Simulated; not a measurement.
In PBEsol (plane waves, PAW), NbN in the hexagonal phase (P-6m2; Nb on 1f, N on 1c) relaxes to a = 2.935 Å, c = 2.857 Å. Nb has 6 nearest neighbours from 2.22 Å (trigonal prismatic); N has 6 nearest neighbours from 2.22 Å (trigonal prismatic). Against the elements it lies at -1.32 eV/atom, with no fitted shifts.

Electronic character: metallic (no gap). Gap from PBEsol with spin–orbit coupling: none (metallic).

The bulk modulus is 336 GPa. The relaxed-ion elastic constants in GPa are C11 = 604, C12 = 218, C13 = 148, C33 = 808, C44 = 232. The elastic constants imply a Debye temperature near 783 K. Bader charges are Nb +1.51, N -1.51 e.

The first step of the workflow began from a Materials Project structure, measured or hypothetical; the Crystallography Open Database files this formula in space group No. 187, but the cells were not matched. It is not the phase usual at ambient conditions (space group No. 225). The PBEsol relaxation kept the symmetry of its start; whether a distortion lowers the energy is not shown. No spin polarisation was allowed. As this level gives no gap, shear constants depend on the k-mesh and smearing (Fermi–Dirac, 0.1 eV here). The references are the lowest solids computed at this level, not always the standard phases (solids in place of the gases). Spin–orbit coupling is left out wherever it is not named.

Potentials: the later of the program's two PAW sets.
